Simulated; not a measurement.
**Ru in Pm-3m**

Space group Pm-3m (No. 221); a = b = c = 2.5109 Å, α = β = γ = 90.00°

| atom | site | symmetry | x | y | z |
|---|---|---|---|---|---|
| Ru | 1a | m-3m | 0.0000 | 0.0000 | 0.0000 |

What layers does a cut along (211) meet, and what is the surface unit cell?

Surface mesh 3.551 Å × 4.349 Å, angle 90.0°, area 15.44 Å². The stacking repeats (up to a lateral shift) every 1.025 Å. Layers (atoms within 0.1 Å grouped), per mesh:

```
layer  height (Å)  atoms  gap to next (Å)
-----  ----------  -----  ---------------
1            0.00     Ru             1.03
```

Cell and atoms are relaxed ones (PBE, not spin-polarised, no dispersion term). The cell is a decorated prototype, which may or may not be a known phase. Worked out with spglib and pymatgen to 0.01 Å.
